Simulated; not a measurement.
CaS:
```cif
data_CaS
_chemical_formula_sum 'Ca1 S1'
_space_group_name_H-M_alt 'P 1'
_space_group_IT_number 1
_cell_length_a 4.02752
_cell_length_b 4.02752
_cell_length_c 4.02752
_cell_angle_alpha 60.000
_cell_angle_beta 60.000
_cell_angle_gamma 60.000
loop_
_space_group_symop_operation_xyz
  'x, y, z'
loop_
_atom_site_label
_atom_site_type_symbol
_atom_site_fract_x
_atom_site_fract_y
_atom_site_fract_z
_atom_site_occupancy
Ca1 Ca 0.00000 0.00000 0.00000 1
S1 S 0.50000 0.50000 0.50000 1
```

Relaxed with r²SCAN.

### Question
Tabulate the valence density and the electron localisation function along the shortest Ca–S contact (2.85 Å), r²SCAN (plane waves, PAW).

### Answer


| distance from Ca (Å) | density (e/Å³) | ELF |
|---|---|---|
| 0.28 | 5.94 | 0.81 |
| 0.43 | 4.65 | 0.85 |
| 0.57 | 3.08 | 0.86 |
| 0.71 | 1.72 | 0.83 |
| 0.85 | 0.83 | 0.69 |
| 1.00 | 0.39 | 0.33 |
| 1.14 | 0.21 | 0.09 |
| 1.28 | 0.17 | 0.09 |
| 1.42 | 0.20 | 0.30 |
| 1.57 | 0.27 | 0.65 |
| 1.71 | 0.39 | 0.81 |
| 1.85 | 0.56 | 0.86 |
| 1.99 | 0.81 | 0.87 |
| 2.14 | 1.04 | 0.84 |
| 2.28 | 1.14 | 0.74 |
| 2.42 | 0.98 | 0.47 |
| 2.56 | 0.57 | 0.12 |

The density is the valence pseudo-density with augmentation charge, so density and ELF within about 1 Å of a nucleus are not all-electron values.

Space group Fm-3m (rock salt). Symmetry was held in the r²SCAN relaxation; phonons on a q-mesh show no instability.

Potentials: the later of the program's two PAW sets.
